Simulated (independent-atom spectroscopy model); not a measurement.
Simulated: angle-resolved photoelectron peak ratio of a uniform film on a substrate, with effective attenuation lengths from TPP-2M inelastic mean free paths (nominal band gaps) corrected for elastic scattering by the single-scattering albedo, Dirac-Hartree-Slater cross sections, magic-angle geometry in the dipole approximation. Angles are from the surface normal. Film Au (18.92 g/cm³) on SrTiO₃ (5.12 g/cm³), photon energy 5414.7 eV, peaks Au 3d5/2 (film) and Ti 1s (substrate).

Attenuation lengths: 2.44 nm for the film peak in the film, 0.567 nm for the substrate peak in the film and 0.856 nm in the substrate.

Q: The model is R = R∞·[1 − exp(−d/(L_f cos θ))]/exp(−d/(L_s cos θ)), with L_f and L_s the lengths of the film and substrate peaks in the film, and R∞ = 10.76 the ratio of the two bulk signals. How thick is the film?

```tsv
emission angle (°)	film/substrate ratio
0	27.2
10	28.4
20	32.3
30	41.0
40	60.3
45	78.9
50	111
55	172
```

A: d = 1.1 nm. At normal emission 1 − exp(−d/L_f) = 0.363 and exp(−d/L_s) = 0.144, which gives R ≈ 27.2.
